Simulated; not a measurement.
With LDA in a plane-wave PAW code, NbO2 in the rutile structure (P4_2/mnm) relaxes to a = 4.889 Å, c = 2.868 Å. Nb has 6 nearest neighbours from 2.00 Å (octahedral). Against the elements it lies at -2.68 eV/atom, with no fitted shifts.

Electronic character: metallic (no gap).

An equation-of-state fit gives a bulk modulus of 267 GPa. The relaxed-ion elastic constants in GPa are C11 = 352, C12 = 277, C13 = 199, C33 = 377, C44 = 93.1, C66 = 265. The elastic constants imply a Debye temperature near 600 K. The highest mode at Γ lies at 672 cm⁻¹.

Its axis ratio c/a = 0.59 departs by over 6 % from that of the usual cell of this phase: another minimum, or an error of the functional. Symmetry was held in the LDA relaxation; of distortions, only those at the zone centre were tested. No spin polarisation was allowed. As this level gives no gap, shear constants depend on the k-mesh and smearing (Fermi–Dirac, 0.1 eV here). As this level gives no gap, phonon frequencies hold no LO–TO term and depend on the k-mesh and smearing (Fermi–Dirac, 0.1 eV here). On the denser mesh and wider smearing of the elastic run this cell carries a stress of 0.5 GPa. The references are the lowest solids computed at this level, not always the standard phases (solids in place of the gases). Spin–orbit coupling is left out wherever it is not named.

Potentials: the later of the program's two PAW sets.
